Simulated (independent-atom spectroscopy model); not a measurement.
Calculated: specular X-ray reflectivity by Parratt recursion with Névot-Croce roughness and Henke factors; no beam divergence or background; θ is the grazing angle of incidence, not 2θ. Photon energy 17479.3 eV (λ = 0.7093 Å).

Question: A film of Al lies on InP (density 4.81 g/cm³, roughness 0.13 nm). What thickness, density and surface roughness give this curve?

```
θ (°)  log₁₀ R
 0.07     0.00
 0.09    -0.01
 0.11    -0.05
 0.13    -0.06
 0.15    -1.76
 0.17    -1.29
 0.19    -1.68
 0.21    -4.05
 0.23    -2.10
 0.25    -2.22
 0.27    -3.60
 0.29    -2.84
 0.31    -2.60
 0.33    -3.20
 0.35    -3.94
 0.37    -3.03
 0.39    -3.19
 0.41    -4.72
 0.43    -3.63
 0.45    -3.36
 0.47    -3.89
 0.49    -4.78
 0.51    -3.72
 0.53    -3.79
 0.55    -4.89
 0.57    -4.34
 0.59    -3.94
 0.61    -4.31
 0.63    -5.55
 0.65    -4.31
 0.67    -4.25
 0.69    -4.97
 0.71    -5.00
 0.73    -4.44
 0.75    -4.64
 0.77    -5.61
 0.79    -4.87
 0.81    -4.66
 0.83    -5.10
 0.85    -5.52
 0.87    -4.91
 0.89    -4.95
 0.91    -5.57
 0.93    -5.36
 0.95    -5.05
 0.97    -5.29
 0.99    -5.76
 1.01    -5.34
 1.03    -5.26
 1.05    -5.63
 1.07    -5.72
 1.09    -5.42
 1.11    -5.51
 1.13    -5.86
 1.15    -5.70
 1.17    -5.56
 1.19    -5.76
 1.21    -5.95
 1.23    -5.75
 1.25    -5.74
```

Answer: The curve was made with thickness 27.9 nm, density 2.39 g/cm³ and roughness 0.54 nm. In a fit the fringe spacing fixes the thickness, the fringe contrast the density (the film is lighter than the substrate, whose critical angle can dominate), and the decay at high angle the roughness. Three successive clear minima on this grid, from 1.07° to 1.21°, give λ/(2Δsin θ) ≈ 29 nm without a refraction correction.
